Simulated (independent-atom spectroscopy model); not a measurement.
X-ray fluorescence of BaHoFe₂O₅

Material: BaHoFe₂O₅, density 7.039 g/cm³ (from a cell in the Crystallography Open Database). Simulated primary fluorescence of a thick homogeneous sample (Sherman equation, xraylib cascade cross sections); no secondary enhancement or detector response. Only a fixed set of main lines is modelled (Kα, Kβ; from Sc Lℓ, Lη, Lα, Lβ1-4,6,15, Lγ1-3; from Gd Mα and Mβ, which are rough), and Siegbahn partners within 80 eV are merged at their weighted mean. Lines under 1 keV or 0.3 % are left out.

Conditions: 30 keV photons, incidence 45°, take-off 45° from the surface.

```tsv
energy (keV)	assignment	relative intensity	depth (μm)
1.348	Ho Mα1,2	0.63	0.29
3.954	Ba Lℓ	0.36	2.2
4.465	Ba Lα1,2	12.6	3.0
4.827	Ba Lβ1	9.3	3.6
4.897	Ba Lβ3,4	7.9	3.7
5.157	Ba Lβ2,15	2.8	4.2
5.531	Ba Lγ1	1.4	3.4
5.804	Ba Lγ2,3	1.6	3.2
5.943	Ho Lℓ	2.5	3.4
6.400	Fe Kα1,2	100.0	3.8
6.716	Ho Lα1,2	72.4	4.2
6.790	Ho Lη	1.3	4.3
7.058	Fe Kβ1,3	17.1	4.8
7.471	Ho Lβ4	12.7	3.9
7.526	Ho Lβ1	45.1	4.0
7.635	Ho Lβ6	0.71	4.1
7.653	Ho Lβ3	18.5	4.2
7.910	Ho Lβ2,15	13.1	4.5
8.757	Ho Lγ1	8.7	4.4
9.072	Ho Lγ2,3	7.9	4.2
```

The depth is the 1/e sampling depth of each line in this geometry.

No peak is listed for O: its lines are not excited, lie outside the range or fall under the cut.
